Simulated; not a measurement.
Cu₃Pt (Cu3Au type)

```xyz
4
Lattice="3.7279 0.0000 0.0000 0.0000 3.7279 0.0000 0.0000 0.0000 3.7279" Properties=species:S:1:pos:R:3 pbc="T T T"
Cu     0.0000     1.8639     1.8639
Cu     1.8639     0.0000     1.8639
Cu     1.8639     1.8639     0.0000
Pt     0.0000     0.0000     0.0000
```

The slice is a {100} plane (indices of the conventional cell) through the point (0.000, 0.000, 0.000) (fractional), spanned by u = [100] and v = [010] in vectors of this cell: u (3.73 Å) and v (3.73 Å, at 90° to u). It covers one period; positions are fractions (u, v).

The numbers are results of PBE (plane waves to 420 eV, PAW, scalar-relativistic), not measurements. k mesh 13×13×13. Inside the PAW spheres the values are not all-electron values, and peaks at nuclei hang on which shells count as valence. Cu3Pt is run without spin polarisation. Cu3Pt was relaxed with its symmetry unable to fall. Spin-orbit coupling is left out, though Pt is heavy.

Three fields on this plane, each scaled to ten steps between its own extremes (0 low, 9 high; the total valence density on a logarithmic scale, the potential cut 8 eV below its top; x marks points blanked near nuclei; v = 0 in the bottom row):

Map A
```
|xxxxxxx85210001258xxxxxx|
|xxxxxxx74210001247xxxxxx|
|xxxxxx9642111112469xxxxx|
|xxxxxx8643222223468xxxxx|
|xxxxx865443444344568xxxx|
|xxx9865555xxxxx5555689xx|
|88766555xxxxxxxxx5556678|
|5544445xxxxxxxxxxx544445|
|2222345xxxxxxxxxxx543222|
|111123xxxxxxxxxxxxx32111|
|000124xxxxxxxxxxxxx42100|
|000124xxxxxxxxxxxxx42100|
|000124xxxxxxxxxxxxx42100|
|111123xxxxxxxxxxxxx32111|
|2222345xxxxxxxxxxx543222|
|5544445xxxxxxxxxxx544445|
|88766555xxxxxxxxx5556678|
|xxx9865555xxxxx5555689xx|
|xxxxx865443444344568xxxx|
|xxxxxx8643222223468xxxxx|
|xxxxxx9642111112469xxxxx|
|xxxxxxx74210001247xxxxxx|
|xxxxxxx85210001258xxxxxx|
|xxxxxxx85210001258xxxxxx|
```

Map B
```
|xxxxxxx86543234568xxxxxx|
|xxxxxxx86543334568xxxxxx|
|xxxxxx9776433346779xxxxx|
|xxxxxx8875321235788xxxxx|
|xxxxx987521000125789xxxx|
|xxx9888520xxxxx0258889xx|
|88878752xxxxxxxxx2578788|
|6667752xxxxxxxxxxx257766|
|5556520xxxxxxxxxxx025655|
|444431xxxxxxxxxxxxx13444|
|333320xxxxxxxxxxxxx02333|
|223310xxxxxxxxxxxxx01332|
|333320xxxxxxxxxxxxx02333|
|444431xxxxxxxxxxxxx13444|
|5556520xxxxxxxxxxx025655|
|6667752xxxxxxxxxxx257766|
|88878752xxxxxxxxx2578788|
|xxx9888520xxxxx0258889xx|
|xxxxx987521000125789xxxx|
|xxxxxx8875321235788xxxxx|
|xxxxxx9776433346779xxxxx|
|xxxxxxx86543334568xxxxxx|
|xxxxxxx86543234568xxxxxx|
|xxxxxxx86543234568xxxxxx|
```

Map C
```
|xxxxxxx05799999750xxxxxx|
|xxxxxxx15789998751xxxxxx|
|xxxxxx0257888887520xxxxx|
|xxxxxx0467777777640xxxxx|
|xxxxx034555444555430xxxx|
|xxx0034442xxxxx2444300xx|
|00124443xxxxxxxxx3444210|
|4555654xxxxxxxxxxx456555|
|7777752xxxxxxxxxxx257777|
|998875xxxxxxxxxxxxx57889|
|999874xxxxxxxxxxxxx47899|
|999874xxxxxxxxxxxxx47899|
|999874xxxxxxxxxxxxx47899|
|998875xxxxxxxxxxxxx57889|
|7777752xxxxxxxxxxx257777|
|4555654xxxxxxxxxxx456555|
|00124443xxxxxxxxx3444210|
|xxx0034442xxxxx2444300xx|
|xxxxx034555444555430xxxx|
|xxxxxx0467777777640xxxxx|
|xxxxxx0257888887520xxxxx|
|xxxxxxx15789998751xxxxxx|
|xxxxxxx05799999750xxxxxx|
|xxxxxxx04799999740xxxxxx|
```

**Question.** Assign the maps to these fields: electron localisation function (ELF); valence electron density; electrostatic potential energy of an electron, from the cell's mean.

**Answer.** A is the valence electron density; B is the electron localisation function (ELF); C is the electrostatic potential energy of an electron, from the cell's mean.
